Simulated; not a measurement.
Values for one crystal, relaxed and computed with LDA in a plane-wave PAW code; other levels are named.

```yaml
volume_per_atom: 12.79 Å³
band_gap: 2.42 eV (indirect)
zero_point_energy: 69.7 meV/atom
debye_temperature_from_the_elastic_constants: 743 K
Elastic constants (relaxed ions, GPa): C11 = 208, C12 = 61.0, C13 = 57.9, C33 = 223, C44 = 71.9
Formation energy from the elements (no fitted shifts): -0.85 eV/atom
Vibrational entropy at 300 K: 16.0 J/(K·mol of atoms)
```

**Question.** Pick the material that matches.
A) MoS2, R3m (Mo on 3a, S on 3a, S on 3a)
B) BeS, P6_422 (Be on 3c, S on 3d)
C) BeSnN2, R-3m (Be on 3a, Sn on 3b, N on 6c)
D) PbS, rock salt

**Answer.** B, BeS, P6_422 (Be on 3c, S on 3d)

The start of the workflow was typed in or built on a structure type; neither database checked (COD, Materials Project) lists it. COD files the formula under space group No. 216. Whether it is the stable phase at ambient conditions was not checked. The LDA relaxation kept the symmetry of its start; whether a distortion lowers the energy is not shown. The references are the lowest solids computed at this level, not always the standard phases.

Potentials: the earlier of the program's two PAW sets. The files were generated under PBE; for other functionals the program regenerates the frozen cores, and for LDA and PBEsol the local potential too.
